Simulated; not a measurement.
# How far is this HfN from the hull?

All numbers below come from an electronic-structure code, DFT PBE, scalar-relativistic, plane waves, PAW. Settings: cutoff 420 eV, Γ-centred meshes spaced at most about 0.3 Å⁻¹, and about 0.25 Å⁻¹ or finer for metals (2π included), Gaussian smearing. No spin polarisation.

Formation energies are uncorrected and refer to the elements' standard structures at the same level (N₂ as a molecule).

All energies are static (0 K, no zero-point motion). These runs have no spin–orbit coupling, which can matter for Hf. A magnetic state wasn't ruled out in cells without spin, among them P-6m2.

The competitors are the elements and 5 reference phases of this chemical system (from databases or known types: Hf2N, Hf3N2, Hf3N4, Hf4N3, HfN), relaxed at the same level; other known phases may be missing.

The candidate was reached from: close-packed anion layers stacked AAA.

```xyz
6
Lattice="3.2932 0.0000 0.0000 -1.6466 2.8520 0.0000 0.0000 0.0000 10.5129" Properties=species:S:1:pos:R:3 pbc="T T T"
Hf    0.0000    0.0000    1.9480
Hf    1.6466    0.9507    5.2564
Hf    0.0000    0.0000    8.5649
N     0.0000    0.0000    0.0000
N     0.0000    0.0000    4.0536
N     0.0000    0.0000    6.4593
```

**Question.** Where does it stand against these competitors?

**Answer.** Not the lowest form: another structure of the same formula lies lower. Its formation energy is -0.358 eV/atom. The lowest competing phase at this composition is this:

| phase | space group | source | share of atoms | ΔE_f (eV/atom) |
| --- | --- | --- | --- | --- |
| HfN | Fm-3m (No. 225) | textbook type | 1.0000 | -1.657 |

The candidate lies 1.30 eV/atom above this phase. The candidate matches no cell in the subsets of the Crystallography Open Database and the Materials Project at hand. A phase this far over the hull is unlikely to be made.
